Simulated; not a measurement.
Hf:
```
Hf
1.0
    0.00000     3.18546     3.18546
    3.18546     0.00000     3.18546
    3.18546     3.18546     0.00000
Hf
2
Cartesian
  0.00000   0.00000   0.00000
  1.59273   1.59273   1.59273
```

Relaxed with PBEsol. Special points in fractions of this cell's reciprocal vectors: Γ (0.000, 0.000, 0.000); X (0.500, 0.000, 0.500); U (0.625, 0.250, 0.625); K (0.375, 0.375, 0.750); L (0.500, 0.500, 0.500); W (0.500, 0.250, 0.750).

**Question.** List the band energies nearest the Fermi level at these points for PBEsol in a plane-wave PAW code.

**Answer.** In eV from the Fermi level; about four levels below and three above (degenerate sets whole), none deeper than 8.9 eV; points with the same levels are listed once.

```json
[
 {"k": "Γ", "below": "-5.28 -0.45 -0.45", "above": "0.15 0.15 0.15"},
 {"k": "X", "below": "-1.48 -1.48 -1.05 -1.05", "above": "0.31 0.31 2.19 2.19"},
 {"k": "U", "below": "-1.38 -1.20 -0.70 -0.11", "above": "1.25 1.59 2.03"},
 {"k": "L", "below": "-3.01 -0.96 -0.40 -0.40", "above": "0.04 0.18 0.18"},
 {"k": "W", "below": "-1.47 -1.47 -1.10 -1.10", "above": "0.99 0.99 1.18 1.18"}
]
```

Space group Fd-3m (diamond). The start of the workflow was typed in or built on a structure type; neither database checked (COD, Materials Project) lists it. It is not the phase usual at ambient conditions (space group No. 194). Symmetry was held in the PBEsol relaxation. At this level the phase is mechanically unstable. No spin polarisation was allowed. Spin–orbit coupling is left out wherever it is not named.

Potentials: the earlier of the program's two PAW sets. The files were generated under PBE; for other functionals the program regenerates the frozen cores, and for LDA and PBEsol the local potential too.
